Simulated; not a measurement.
NaCl (rock salt), relaxed with LDA (plane waves, PAW): a = 5.464 Å, b = 5.464 Å, c = 5.464 Å, α = 90.00°, β = 90.00°, γ = 90.00°.

```
Property                         Value
-------------------------------  -----
gap (eV)                          5.08
ΔH_f (eV/atom)                   -1.83
B₀ by P(V) fit (GPa)              32.1
electron conductivity mass (mₑ)   0.37
```

**Question.** The same phase is relaxed and computed with PBE in the same code. What are the cell and these values now?

**Answer.** a = b = c = 5.6960 Å, α = β = γ = 90.00°.

- gap (eV) = 5.00
- ΔH_f (eV/atom) = -1.82
- B₀ by P(V) fit (GPa) = 23.6
- electron conductivity mass (mₑ) = 0.40

All cells were relaxed under the symmetry of their starts (and spin orders); stability against distortions was not tested throughout.

Potentials: the earlier of the program's two PAW sets. The files were generated under PBE; for other functionals the program regenerates the frozen cores, and for LDA and PBEsol the local potential too.

The program is a plane-wave DFT code.

Formation energies count from the lowest solids of the elements computed at the same level, not from gases.
